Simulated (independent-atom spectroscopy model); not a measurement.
## Data sheet for LiVPO₄F from an independent-atom model

Density 3.104 g/cm³ (from a DFT-relaxed cell); formula mass 172 g/mol; mass fractions Li 4.0 %, V 29.6 %, P 18.0 %, O 37.2 %, F 11.1 %.

**Photoelectron survey.** Simulated survey. Each area is atoms × Dirac-Hartree-Slater cross section × dipole angular factor (unpolarised light) × TPP-2M mean free path, with flat transmission and tabulated elemental binding energies, so there are no chemical shifts. The TPP-2M gap parameter is set to 0, which shortens the paths if the solid is an insulator. The tabulated P 2p energy lies about 5 eV above that of elemental phosphorus, near the values of phosphates. Listed are full shells bound by more than 14 eV, with kinetic energy above 150 eV and area above 1 % of the strongest (a doublet is listed only if both partners pass the cuts on binding and kinetic energy, and then whole if its stronger partner passes 1 %); Auger lines and the 2s levels of N, O and F are left out, and shallow levels are bands in real solids.

Conditions: photon energy 1486.7 eV, 45° between source and analyser.

| binding energy (eV) | assignment | relative intensity |
| --- | --- | --- |
| 16.2 | P 3s | 1.3 |
| 37.2 | V 3p | 12.9 |
| 66.3 | V 3s | 6.3 |
| 135.3 | P 2p3/2 | 10.2 |
| 136.2 | P 2p1/2 | 5.2 |
| 189.3 | P 2s | 12.9 |
| 512.1 | V 2p3/2 | 59.2 |
| 519.8 | V 2p1/2 | 30.4 |
| 532.0 | O 1s | 100.0 |
| 626.7 | V 2s | 28.6 |
| 685.4 | F 1s | 33.3 |

**X-ray fluorescence.** Simulated primary fluorescence of a thick homogeneous sample (Sherman equation, xraylib cascade cross sections); no secondary enhancement or detector response. Only a fixed set of main lines is modelled (Kα, Kβ; from Sc Lℓ, Lη, Lα, Lβ1-4,6,15, Lγ1-3; from Gd Mα and Mβ, which are rough), and Siegbahn partners within 80 eV are merged at their weighted mean. Lines under 1 keV or 0.3 % are left out.

Conditions: 20.216 keV photons, incidence 30°, take-off 60° from the surface.

```tsv
energy (keV)	assignment	relative intensity	depth (μm)
2.010	P Kα1,2	0.78	3.8
4.950	V Kα1,2	100.0	24
5.427	V Kβ1,3	16.6	30
```

The depth is the 1/e sampling depth of each line in this geometry.

**X-ray optical constants.** With n = 1 − δ + iβ, δ and β are computed by summing Henke factors over the formula unit; they are rough near edges. The attenuation length counts photoabsorption alone, and no critical angle is given where β exceeds 0.3 δ.

```tsv
hν (eV)	δ	β	attenuation length (μm)	critical angle (°)
53.4	8.497e-02	7.981e-02	0.0232	–
91.84	4.112e-02	2.056e-02	0.0522	–
177	1.276e-02	5.261e-03	0.106	–
392.4	2.876e-03	5.225e-04	0.481	4.35
929.7	6.911e-04	1.824e-04	0.582	2.13
5800	1.799e-05	1.084e-06	15.7	0.344
6070	1.657e-05	9.204e-07	17.7	0.330
17479.3	2.024e-06	1.651e-08	342	0.115
22162.9	1.257e-06	6.461e-09	689	0.0908
```

The total electron density is 0.892 per Å³.

**Electron mean free paths.** Calculated: TPP-2M for λ, Dirac partial waves of free atoms for elastic scattering, and the effective attenuation length L = λ(1 − 0.738 ω), ω being the single-scattering albedo. The TPP-2M gap parameter is set to 0, which shortens the paths if the solid is an insulator. Both formulas are extrapolated above 2 keV.

TPP-2M valence count per formula unit: 42; free-electron plasmon energy 25.1 eV.

| energy (eV) | inelastic λ (nm) | elastic (nm) | transport (nm) | albedo | attenuation length (nm) |
| --- | --- | --- | --- | --- | --- |
| 100 | 0.600 | 0.342 | 0.664 | 0.474 | 0.390 |
| 200 | 0.787 | 0.511 | 1.39 | 0.361 | 0.577 |
| 299 | 0.990 | 0.652 | 2.29 | 0.302 | 0.770 |
| 300 | 0.992 | 0.654 | 2.30 | 0.301 | 0.771 |
| 2000 | 3.99 | 2.39 | 36.8 | 0.098 | 3.71 |
| 2120 | 4.19 | 2.51 | 40.5 | 0.094 | 3.90 |
| 5000 | 8.49 | 4.98 | 166 | 0.049 | 8.19 |
| 10000 | 15.3 | 9.00 | 544 | 0.027 | 15.0 |
